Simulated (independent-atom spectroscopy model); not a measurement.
Ion backscattering of YMgAg

Material: YMgAg, density 5.237 g/cm³ (from a cell in the Crystallography Open Database). Calculated for a thin film: kinematic factor at the mean atomic weight, Rutherford cross section in the laboratory frame with L'Ecuyer screening, area = atoms × cross section. Energy loss, isotope splitting and nuclear resonances are left out, resolution is ideal, and atoms about as light as the ion give no peak.

Input settings:

```yaml
task: "rbs"
elements: ["Y", "Mg", "Ag"]
counts: [1, 1, 1]
density: 5.237   # g/cm^3
ion: "H"
ion_energy: 0.3   # MeV
scattering_angle: 170   # deg
```

Conditions: 0.3 MeV ¹H ions, scattering angle 170°.

| energy (keV) | assignment | relative intensity | kinematic factor | cross section (b/sr) |
| --- | --- | --- | --- | --- |
| 254.5 | Mg | 6.7 | 0.8482 | 2.09 |
| 286.8 | Y | 69.3 | 0.9560 | 21.7 |
| 289.1 | Ag | 100.0 | 0.9636 | 31.4 |
